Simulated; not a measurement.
Start of a relaxation, O over the place (2/4, 2/4) of the surface cell, counted from the highest slab atom, its height relaxed (ScB2, P6/mmm (No. 191), (1 0 0) face):

```xyz
10
Lattice="3.1262 0.0000 0.0000 0.0000 3.4836 0.0000 0.0000 0.0000 26.2197" Properties=species:S:1:pos:R:3 pbc="T T T"
B     0.0000    1.7418    8.5000
Sc    1.5631    0.0000    9.4025
B     0.0000    1.7418   10.3049
B     1.5631    1.7418   11.2074
Sc    0.0000    0.0000   12.1273
B     1.5631    1.7418   13.0130
B     0.0000    1.7418   13.8849
Sc    1.5631    0.0000   14.9883
B     0.0000    1.7418   15.5538
O     1.5631    3.4836   17.3538
```

All numbers below come from an electronic-structure code, DFT PBEsol, scalar-relativistic, plane waves, PAW. Cutoff 420 eV; k points 9×8×1 on the computed 10-atom cell (Γ-centred); Gaussian smearing, width 0.10 eV; no spin polarisation. The cell repeats along c with a dipole correction in the vacuum.

Atoms 1, 2, 3, 4, 5, 6, 7, 8, 9 (counted from 1) are held. Atom 10 may move along c only. The cell is fixed. Force threshold 0.02 eV/Å.

Question: Where does it end?

Answer: The energy falls by 2.056 eV in 6 steps, to:

```
CELL_PARAMETERS angstrom
3.12623 0.00000 0.00000
0.00000 3.48363 0.00000
0.00000 0.00000 26.21971
ATOMIC_POSITIONS crystal
B 0.00000 0.50000 0.32418
Sc 0.50000 0.00000 0.35860
B 0.00000 0.50000 0.39302
B 0.50000 0.50000 0.42744
Sc 0.00000 0.00000 0.46253
B 0.50000 0.50000 0.49631
B 0.00000 0.50000 0.52956
Sc 0.50000 0.00000 0.57164
B 0.00000 0.50000 0.59321
O 0.50000 0.00000 0.63993
```

The end is the local minimum or symmetric point that this start leads to.

Spin polarisation was left out, and a magnetic state may lie lower.

Wall-clock times: PBEsol cell relaxation (3 atoms), 96 s on one thread of AMD EPYC 7571; PBEsol relaxation (2 runs, 9 to 10 atoms), 1.7 to 2.7 min each on one thread (processor not recorded). The times give a sense of scale, and aren't a controlled comparison. Some hosts were shared, and the program was a development build.
